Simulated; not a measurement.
An input:

Input:
```yaml
crystal:
  lattice:
    - [-2.9809489521, 2.9809489521, 5.8880949598]
    - [2.9809489521, -2.9809489521, 5.8880949598]
    - [2.9809489521, 2.9809489521, -5.8880949598]
  atoms:
    - { symbol: Al, position: [0.25, 0.75, 0.5] }
    - { symbol: Al, position: [0.5, 0.5, 0.0] }
    - { symbol: Zn, position: [0.0, 0.0, 0.0] }
    - { symbol: Te, position: [0.6323704217, 0.1340382306, 0.0348448128] }
    - { symbol: Te, position: [0.8659617694, 0.9008065821, 0.4983321911] }
    - { symbol: Te, position: [0.0991934179, 0.597525609, 0.9651551873] }
    - { symbol: Te, position: [0.402474391, 0.3676295783, 0.5016678089] }
kpoints:
  mp_grid: { grid: [7, 7, 7] }
  band_path:
    path:
      - [[0.0, 0.0, 0.0], [0.0, 0.0, 0.5], [0.25, 0.25, 0.25], [0.0, 0.5, 0.0], [0.0, 0.0, 0.0], [0.5, 0.5, -0.5], [0.3140766024, 0.6859233976, -0.3140766024]]  # Γ-X-P-N-Γ-M-S
      - [[-0.3140766024, 0.3140766024, 0.3140766024], [0.0, 0.0, 0.0]]  # S_0-Γ
      - [[0.0, 0.0, 0.5], [-0.1281532048, 0.1281532048, 0.5]]  # X-R
      - [[0.5, 0.5, -0.1281532048], [0.5, 0.5, -0.5]]  # G-M
      - [VBM, CBM]
    npoints: 12
basis: { xc_grid: 2 }
hamiltonian:
  xc: pbesol
  pseudopotentials: { kind: paw }
scf:
  n_extra_bands: 14
  convergence: { dr2_threshold: 0.0000000001 }
  occupations: { method: fixed }
checkpoint: { write: static.run }
output:
  forces: true
  stress: true
  eigenvalues: true
  cutoff_correction: 700 eV
  dos:
    e_range: [-15.0, 12.0]
    de: 0.05
    nscf_kmesh: { grid: [10, 10, 10] }
    projected: { site_lists: { cell: [Al, Te, Zn] } }
```

**Question.** How many symmetry operations and irreducible k-points will the run report?

**Answer.** 4 operations, 52 of 343 k-points.

**Question.** With a cutoff of 420 eV, how many plane waves at Γ?

**Answer.** 4079.

It took very roughly 7 core-minutes on shared server cores.

Space group I-4. The workflow started from a Materials Project entry (that database holds measured and hypothetical structures alike); the Crystallography Open Database files this formula in space group No. 82, but the cells were not matched. Whether it is the stable phase at ambient conditions was not checked. Symmetry was held in the PBEsol relaxation; whether a distortion lowers the energy is not shown. Scalar-relativistic: spin–orbit coupling is off unless named, which matters more the heavier the elements.

Potentials: the later of the program's two PAW sets.

The program is a plane-wave DFT code.
